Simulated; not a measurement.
A starting guess for Sc$_{3}$Si$_{5}$:

```xyz
16
Lattice="6.9953 0.0000 0.0000 -3.4977 6.0581 0.0000 0.0000 0.0000 7.1923" Properties=species:S:1:pos:R:3 pbc="T T T"
Sc    -2.3318     4.0387     0.0000
Si    -1.1659     2.0194     1.7981
Sc     4.6635     0.0000     0.0000
Si     0.0000     0.0000     1.7981
Si     2.3318     4.0387     1.7981
Sc     1.1659     2.0194     0.0000
Si     3.4977     2.0194     1.7981
Si     2.3318     0.0000     1.7981
Sc    -2.3318     4.0387     3.5961
Si     0.0000     4.0387     5.3942
Si    -1.1659     2.0194     5.3942
Sc     4.6635     0.0000     3.5961
Si     0.0000     0.0000     5.3942
Si     2.3318     4.0387     5.3942
Sc     1.1659     2.0194     3.5961
Si     2.3318     0.0000     5.3942
```

Question: What pressure and largest force component does plane-wave PAW r²SCAN find here?

Answer: -5.7 GPa and 0.85 eV/Å.

Question: Cell and atoms are relaxed under the start's symmetry. What changes?

Answer: The volume shrinks by 10.7 % and the energy changes by -170 meV/atom; space group P-62c. Structure at the end of this first relaxation, on a coarse k-mesh:
```xyz
16
Lattice="6.3371 0.0000 0.0000 -3.1685 5.4881 0.0000 0.0000 0.0000 7.8268" Properties=species:S:1:pos:R:3 pbc="T T T"
Sc    -2.1285     3.6867     0.0000
Si    -0.8217     2.2281     1.9567
Sc     4.2570     0.0000     0.0000
Si     0.0000     0.0000     1.9567
Si     1.6498     3.6625     1.9567
Sc     1.0400     1.8014     0.0000
Si     3.1685     1.8294     1.9567
Si     2.3404    -0.4025     1.9567
Sc    -2.1285     3.6867     3.9134
Si     0.0000     3.6587     5.8701
Si    -1.5188     1.8256     5.8701
Sc     4.2570     0.0000     3.9134
Si     0.0000     0.0000     5.8701
Si     2.3469     3.2600     5.8701
Sc     1.0400     1.8014     3.9134
Si     2.3404     0.4025     5.8701
```

The start of the workflow was typed in or built on a structure type; neither database checked (COD, Materials Project) lists it. Its standing as an ambient phase is unchecked. Symmetry was held in the r²SCAN relaxation; its stability against distortions is not shown here. The run is not spin-polarised.

Potentials: the earlier of the program's two PAW sets. The files were generated under PBE; for other functionals the program regenerates the frozen cores, and for LDA and PBEsol the local potential too.
